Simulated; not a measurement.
**YHg: stiffness from a series of strains**

```yaml
crystal:
  lattice:
    - [3.68200, 0.00000, 0.00000]
    - [0.00000, 3.68200, 0.00000]
    - [0.00000, 0.00000, 3.68200]
  atoms:
    - { symbol: Y, position: [0.50000, 0.50000, 0.50000] }
    - { symbol: Hg, position: [0.00000, 0.00000, 0.00000] }
```

Atom numbers follow the list: Y1, Hg2.

The cell comes from COD entry 1523310, which wasn't checked; take it as a given geometry.

Spin polarisation is left out, and whether a magnetic state lies lower isn't shown here.

No spin–orbit coupling, which matters for the heavy atoms here.

Theory: DFT, LDA, all-electron LAPW, scalar-relativistic.

Sampling and basis: a Γ-centred 11×11×11 k mesh, Fermi–Dirac smearing of 0.08 eV, basis error target 0.25 meV/atom, no spin polarisation.

The strain is applied along the Cartesian axes of the cell as listed (γ is the engineering shear, twice εxy = εyz = εzx). Fractional coordinates are held (clamped ions).

σ is the change of stress from the unstrained cell, whose pressure is -3.48 GPa (positive in compression); in σ tension is positive, so slopes are stress–strain coefficients at that pressure. In a metal the k mesh adds noise.

Only quantities that a quadratic follows smoothly over the whole series are listed; rougher ones are left out.

```csv
γ,σxy (GPa)
-0.0200,-0.73
-0.0100,-0.35
0.0000,0.00
0.0200,0.61
```

Task: Fit the series and read off the stiffness at zero strain.

Result: Least-squares fits y = p0 + p1 x + p2 x² to the rows give σxy (GPa): p1 = 33.5, p2 = -150. So C44 (clamped ions) = 33 GPa.

Task: One run, at γ = 0.0100, is withheld. Predict its row.

Result: The fits give 0.32; the run gave 0.32.

Cost: 5 timed runs behind this (inputs of 2 atoms) needed 31 to 73 s of wall time each (median 71 s), on one thread of Arm Neoverse V2 or Intel Xeon Platinum 8488C (Sapphire Rapids). Launch command: `dft run input.yaml --threads 1 --pin off --max-ram 3072MiB --backend cpu --events-out ev --progress --plain --runs-dir out`. The hosts were shared, and the program was a development build.
